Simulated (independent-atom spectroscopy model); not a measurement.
## LaGa₂Pd₂: microprobe k-ratios

Material: LaGa₂Pd₂, density 8.321 g/cm³ (from a DFT-relaxed cell). k-ratios are calculated against notional pure-element standards by Monte Carlo with 8000 tracks; absorption is included, secondary fluorescence is not, and H to Be give no line.

Beam 10 keV at normal incidence, take-off angle 40°.

```
 line  mass share (%)  k-ratio  k / mass fraction  escaping fraction  mean depth (nm)
La Lα            28.3    0.253               0.89               0.95               76
Ga Lα            28.4    0.203               0.72               0.55              110
Pd Lα            43.3    0.416               0.96               0.91               95
```

Run: 0.39 s of CPU time on 1 thread of Intel(R) Xeon(R) Processor @ 2.60GHz (shared host), peak memory 0.87 GiB. The time includes the standards where they had not yet been cached.
